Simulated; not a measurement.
BaMgF4 in space group Cmcm (No. 63; Pearson symbol oS24) at seven volumes, plane-wave PAW r²SCAN, shape and atoms relaxed at each. One row is withheld.

```csv
V (Å³/atom),P (GPa),gap on the k-mesh (eV)
12.942,6.89,8.68
13.369,?,?
13.796,1.87,8.34
14.223,0.00,8.15
14.649,-1.54,7.91
15.076,-2.81,7.66
15.503,-3.89,7.42
```

Problem. Fit the shown pressures and predict the withheld one.

Solution. P = (3/2)B₀(x^(7/2) − x^(5/2))[1 + (3/4)(B′ − 4)(x − 1)] with x = (V₀/V)^(2/3). Least squares on the six rows gives V₀ = 14.224 Å³/atom, B₀ = 56.7 GPa, B′ = 5.34. At V = 13.369, x = 1.0422 and P = 4.15 GPa. The run itself gave 4.15 GPa.

Problem. Do the same for the gap.

Solution. A parabola in y = ln(V/V₀) gives E_g = 8.14 + (-7.1)y + (-15)y² eV; at y = -0.0620 that is 8.52 eV. The run gave 8.51 eV.

The workflow started from a Materials Project entry (that database holds measured and hypothetical structures alike); the Crystallography Open Database copy checked does not list it. COD files the formula under space group No. 36, so this cell is another polymorph or a model. Its standing as an ambient phase is unchecked. The r²SCAN relaxation kept the symmetry of its start; its stability against distortions is not shown here. Scalar-relativistic: spin–orbit coupling is off unless named, which matters more the heavier the elements.

Potentials: the earlier of the program's two PAW sets. The files were generated under PBE; for other functionals the program regenerates the frozen cores, and for LDA and PBEsol the local potential too.
